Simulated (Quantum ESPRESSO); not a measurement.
**Quadrupole interaction in InCl**

```xyz
4
Lattice="2.1634 -6.1076 0.0000 2.1634 6.1076 0.0000 0.0000 0.0000 4.4337" Properties=species:S:1:pos:R:3 pbc="T T T"
In     2.1634     1.3400     3.3253
In     2.1634    -1.3400     1.1084
Cl     2.1634    -4.1584     1.1084
Cl     2.1634     4.1584     3.3253
```
The cell comes from the Materials Project (a computed structure). It is InCl in Cmcm; whether this form has been observed was not checked. Stability against distortions was not tested. Forces on the atoms reach 0.13 eV/Å at this level.

Principal values are ordered |Vxx| ≤ |Vyy| ≤ |Vzz|, η = (Vxx − Vyy)/Vzz, and C_Q = eQVzz/h is given by its size. Cores are frozen. Against all-electron runs on small test molecules, this scheme's |Vzz| missed by −17 % on In, −3 to −9 % on Cl. Spin–orbit coupling is left out, a limit on In.

Quadrupole moments taken as inputs (sizes, barn, from the tables of PySCF and pymatgen): ¹¹⁵In 0.77, ³⁵Cl 0.0817.

Task: What do the calculations give at each independent site (field gradients by PBE PAW (JTH datasets; density from pw.x of a modified build of Quantum ESPRESSO, gradients reconstructed from it by a script), 25 Ha, k-mesh 6×6×5 through Γ)?

Result: 
```json
[
 {"site": "In (atoms 1, 2)", "site symmetry": "m2m", "Vzz (a.u.)": "-0.620", "η_Q": "0.49", "∣C_Q∣ (MHz)": "112 (¹¹⁵In)"},
 {"site": "Cl (atoms 3, 4)", "site symmetry": "m2m", "Vzz (a.u.)": "0.090", "η_Q": "0.51", "∣C_Q∣ (MHz)": "1.72 (³⁵Cl)"}
]
```
